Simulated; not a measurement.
Is this KY₂Sc₃ stable against decomposition?

All numbers below come from DFT PBE, scalar-relativistic, plane waves, PAW. All cells share a 420 eV cutoff and Γ-centred k meshes spaced at most about 0.3 Å⁻¹ (about 0.25 or finer for metals, 2π included). No spin polarisation.

Formation energies are uncorrected and refer to the elements' standard structures at the same level.

These are static total energies at zero pressure.

The competitors are the elements and 1 reference phase of this chemical system (from databases or known types: YSc), relaxed at the same level; other known phases may be missing.

The candidate was reached from: close-packed layers stacked ABABAB.

```cif
data_structure
_symmetry_space_group_name_H-M 'P-6m2'
_symmetry_Int_Tables_number 187
_cell_length_a 3.4793
_cell_length_b 3.4793
_cell_length_c 17.8197
_cell_angle_alpha 90.000
_cell_angle_beta 90.000
_cell_angle_gamma 120.000
_cell_volume 186.81
loop_
_atom_site_label
_atom_site_type_symbol
_atom_site_symmetry_multiplicity
_atom_site_Wyckoff_symbol
_atom_site_fract_x
_atom_site_fract_y
_atom_site_fract_z
_atom_site_occupancy
K1 K 1 b 0.00000 0.00000 0.50000 1
Y1 Y 2 h 0.33333 0.66667 0.29050 1
Sc1 Sc 2 g 0.00000 0.00000 0.85867 1
Sc2 Sc 1 c 0.33333 0.66667 0.00000 1
```

Task: Into what would it decompose?

Result: Its formation energy is 0.173 eV/atom. The lowest competing mixture at this composition is this:

```json
{"phase": "K", "space group": "-", "source": "element", "share of atoms": "0.1667", "ΔE_f (eV/atom)": "-0.0013"}
{"phase": "Y", "space group": "-", "source": "element", "share of atoms": "0.3333", "ΔE_f (eV/atom)": "0.000"}
{"phase": "Sc", "space group": "-", "source": "element", "share of atoms": "0.5000", "ΔE_f (eV/atom)": "0.000"}
```

The lowest database cell of K (-0.0013) lies slightly below the reference, hence the non-zero entry.

The mixture lies at 0.000 eV/atom, and the candidate lies 173 meV/atom above it (174 meV/atom from unrounded values). The candidate matches no cell in the subsets of the Crystallography Open Database and the Materials Project at hand. It is metastable at best. Whether it is a true minimum wasn't tested by phonons.
